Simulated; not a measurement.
SrGeO$_{3}$ in space group P-62m (No. 189; Sr on 3g, Ge on 3f, O on 3f, O on 6i) at seven volumes, plane-wave PAW PBEsol, shape and atoms relaxed at each. One row is withheld.

```tsv
V (Å³/atom)	P (GPa)
14.327	?
14.799	3.81
15.272	1.77
15.744	0.00
16.216	-1.55
16.689	-2.84
17.161	-3.98
```

Question: Fit the shown pressures and predict the withheld one.

Answer: Third-order Birch–Murnaghan: P = (3/2)B₀(x^(7/2) − x^(5/2))[1 + (3/4)(B′ − 4)(x − 1)] with x = (V₀/V)^(2/3). Least squares on the six rows gives V₀ = 15.742 Å³/atom, B₀ = 54.68 GPa, B′ = 3.94. At V = 14.327, x = 1.0648 and P = 6.20 GPa. The run itself gave 6.18 GPa.

The workflow started from a Materials Project entry (that database holds measured and hypothetical structures alike); the Crystallography Open Database copy checked does not list it. COD files the formula under space group No. 2, 15. Its standing as an ambient phase is unchecked. The PBEsol relaxation kept the symmetry of its start. At this level the phase is dynamically unstable (imaginary phonons).

Potentials: the later of the program's two PAW sets.
